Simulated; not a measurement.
Consider the following.

BeCdO2:
```xyz
4
Lattice="3.0866 0.0000 0.0000 -1.5433 2.6730 0.0000 0.0000 0.0000 5.4821" Properties=species:S:1:pos:R:3 pbc="T T T"
Cd     0.0000     1.7820     0.1445
O      0.0000     1.7820     2.3078
Be     1.5433     0.8910     2.8477
O      1.5433     0.8910     4.4034
```

This is the PBE-relaxed structure.

Q: All from PBE (plane waves, PAW), unless another level is named. Estimate the formation energy from the elements (no fitted shifts).

A: -1523 meV/atom.

Q: What about the band gap?

A: 0.82 eV (direct).

Q: Give the electron effective mass.

A: 0.22, 0.22, 0.24 mₑ (principal values).

Q: And the valence-band maximum?

A: at Γ.

Space group P3m1. The start of the workflow was typed in or built on a structure type; neither database checked (COD, Materials Project) lists it. Its standing as an ambient phase is unchecked. The PBE relaxation kept the symmetry of its start; its stability against distortions is not shown here. The references are the lowest solids computed at this level, not always the standard phases (solids in place of the gases). Spin–orbit coupling is left out wherever it is not named.

Potentials: the earlier of the program's two PAW sets.
